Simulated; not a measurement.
Q: TiGe2 in space group Fddd (No. 70; Ti on 8b, Ge on 16f) is relaxed with the unnamed program at the PBEsol level (PAW). What lattice parameters of the conventional cell result?

A: a = 5.000 Å, b = 8.533 Å, c = 8.717 Å.

Q: Give the free coordinates with the occupied sites.

A: In one choice of origin and axes:

```csv
atom,site,symmetry,x,y,z
Ti,8b,222,0.5000,0.5000,0.5000
Ge,16f,.2.,0.0000,0.1691,0.0000
```

Q: Is it a metal or does it have a gap at this level?

A: No gap at this level.

The first step of the workflow began from a Materials Project structure, measured or hypothetical; the Crystallography Open Database files this formula in space group No. 70, but the cells were not matched. Whether it is the stable phase at ambient conditions was not checked. Symmetry was held in the PBEsol relaxation; of distortions, only those at the zone centre were tested. The run is not spin-polarised. Scalar-relativistic: spin–orbit coupling is off unless named, which matters more the heavier the elements.

Potentials: the later of the program's two PAW sets.
